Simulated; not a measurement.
NaHO in space group P2_1/m (No. 11; Na on 2e, H on 2e, O on 2e) at seven volumes, PBE in a plane-wave PAW code, shape and atoms relaxed at each. One row is withheld.

```json
[
 {"V (Å³/atom)": "10.334", "P (GPa)": "2.21", "gap on the k-mesh (eV)": "3.15"},
 {"V (Å³/atom)": "10.675", "P (GPa)": "1.25", "gap on the k-mesh (eV)": "3.04"},
 {"V (Å³/atom)": "11.015", "P (GPa)": "?", "gap on the k-mesh (eV)": "?"},
 {"V (Å³/atom)": "11.356", "P (GPa)": "0.00", "gap on the k-mesh (eV)": "2.84"},
 {"V (Å³/atom)": "11.697", "P (GPa)": "-0.30", "gap on the k-mesh (eV)": "2.74"},
 {"V (Å³/atom)": "12.037", "P (GPa)": "-0.49", "gap on the k-mesh (eV)": "2.66"},
 {"V (Å³/atom)": "12.378", "P (GPa)": "-0.53", "gap on the k-mesh (eV)": "2.59"}
]
```

Fit the shown pressures and predict the withheld one.

P = (3/2)B₀(x^(7/2) − x^(5/2))[1 + (3/4)(B′ − 4)(x − 1)] with x = (V₀/V)^(2/3). Least squares on the six rows gives V₀ = 11.368 Å³/atom, B₀ = 12.9 GPa, B′ = 13.98. At V = 11.015, x = 1.0213 and P = 0.50 GPa. The run itself gave 0.52 GPa.

Do the same for the gap.

A parabola in y = ln(V/V₀) gives E_g = 2.83 + (-3.1)y + (3)y² eV; at y = -0.0315 that is 2.93 eV. The run gave 2.93 eV.

The workflow started from a Materials Project entry (that database holds measured and hypothetical structures alike); the Crystallography Open Database files this formula in space group No. 11, but the cells were not matched. Its standing as an ambient phase is unchecked. The cell was relaxed with PBE under the symmetry of its start; whether a distortion lowers the energy is not shown.

Potentials: the later of the program's two PAW sets.
